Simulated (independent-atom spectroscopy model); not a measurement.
Ion backscattering of CeSn₂Ir₂

Material: CeSn₂Ir₂, density 12.446 g/cm³ (from a cell in the Crystallography Open Database). Simulated ion backscattering from a thin film (Rutherford cross sections with L'Ecuyer screening, mean atomic weights, no energy loss or resonances); ideal resolution, and atoms about as light as the ion give no peak.

Conditions: 2 MeV ⁴He ions, scattering angle 160°.

```
energy (keV)  assignment  relative intensity  kinematic factor  cross section (b/sr)
        1755          Sn                42.4            0.8773                  3.40
        1790          Ce                28.5            0.8951                  4.58
        1845          Ir               100.0            0.9224                  8.03
```

Problem. How do the shares of the listed intensity compare with the atomic fractions?

Solution. Ir: 58.5 % of the intensity, 40.0 % of the atoms; Sn: 24.8 % of the intensity, 40.0 % of the atoms; Ce: 16.7 % of the intensity, 20.0 % of the atoms. The Rutherford cross section grows roughly as Z².
